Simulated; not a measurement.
CdF₂ (fluorite, Fm-3m) under volume change, r²SCAN in a plane-wave PAW code, scaled uniformly.

```
V (Å³/atom)  E − E(relaxed) (meV/atom)  P (GPa)  gap on the k-mesh (eV)
-----------  -------------------------  -------  ----------------------
11.865                            44.7    13.35                    4.17
12.256                            18.7     8.11                    4.05
12.647                             4.4     3.70                    3.94
13.038                             0.0     0.00                    3.82
13.429                             3.9    -3.11                    3.71
13.820                            14.8    -5.73                    3.61
14.212                            31.5    -7.92                    3.50
```

Q: What does a third-order Birch–Murnaghan fit give for V₀, B₀ and B′?

A: V₀ = 13.04 Å³/atom, B₀ = 113 GPa, B′ = 4.8.

Q: How does the gap respond to pressure near equilibrium?

A: dE_g/d ln V ≈ -3.7 eV, so dE_g/dP = −(dE_g/d ln V)/B₀ ≈ 33 meV/GPa (for the gap sampled on this mesh).

Symmetry was held in the r²SCAN relaxation; phonons on a q-mesh show no instability. Spin–orbit coupling is left out wherever it is not named.

Potentials: the later of the program's two PAW sets.
